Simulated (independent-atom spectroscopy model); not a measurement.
Calculated for a thin film: kinematic factor at the mean atomic weight, Rutherford cross section in the laboratory frame with L'Ecuyer screening, area = atoms × cross section. Energy loss, isotope splitting and nuclear resonances are left out, resolution is ideal, and atoms about as light as the ion give no peak. Conditions: 3 MeV ⁷Li ions, scattering angle 150°.

Q: Which composition gives this spectrum?

```
energy (keV)  relative intensity
         380                0.56
         515                 1.7
        2525                74.6
        2596               100.0
```

In this model the signal per atom, relative to the largest, is 0.00561 for the peak at 380, 0.00839 for the peak at 515, 0.746 for the peak at 2525, 1.00 for the peak at 2596.

A. Eu₂Ta₂N₃O₄
B. EuTaNO₂
C. Eu₂Ta₂NO₂
D. Eu₂Ta₂NO₃

A: B. Assignments: 380 N, 515 O, 2525 Eu, 2596 Ta. Intensity over signal per atom gives N 0.56/0.00561 ≈ 100, O 1.7/0.00839 ≈ 200, Eu 74.6/0.746 ≈ 100, Ta 100.0/1.00 ≈ 100, in the ratio 1 : 2 : 1 : 1.
